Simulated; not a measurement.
A starting guess for YN:

```yaml
crystal:
  lattice:
    - [3.02177, 0.00000, 0.00000]
    - [0.00000, 3.02177, 0.00000]
    - [0.00000, 0.00000, 3.02177]
  atoms:
    - { symbol: Y, position: [0.00000, 0.00000, 0.00000] }
    - { symbol: N, position: [0.50000, 0.50000, 0.50000] }
```

Question: What pressure does PBEsol (plane waves, PAW) find here?

Answer: -9.1 GPa.

Question: Cell and atoms are relaxed under the start's symmetry. What changes?

Answer: The volume shrinks by 6.2 % and the energy changes by -26 meV/atom; space group Pm-3m. Structure at the end of this first relaxation, on a coarse k-mesh:
```yaml
crystal:
  lattice:
    - [2.95799, 0.00000, 0.00000]
    - [0.00000, 2.95799, 0.00000]
    - [0.00000, 0.00000, 2.95799]
  atoms:
    - { symbol: Y, position: [0.00000, 0.00000, 0.00000] }
    - { symbol: N, position: [0.50000, 0.50000, 0.50000] }
```

The start of the workflow was typed in or built on a structure type; neither database checked (COD, Materials Project) lists it. COD files the formula under space group No. 225, so this cell is another polymorph or a model. Whether it is the stable phase at ambient conditions was not checked. The PBEsol relaxation kept the symmetry of its start; whether a distortion lowers the energy is not shown. No spin polarisation was allowed.

Potentials: the earlier of the program's two PAW sets. The files were generated under PBE; for other functionals the program regenerates the frozen cores, and for LDA and PBEsol the local potential too.
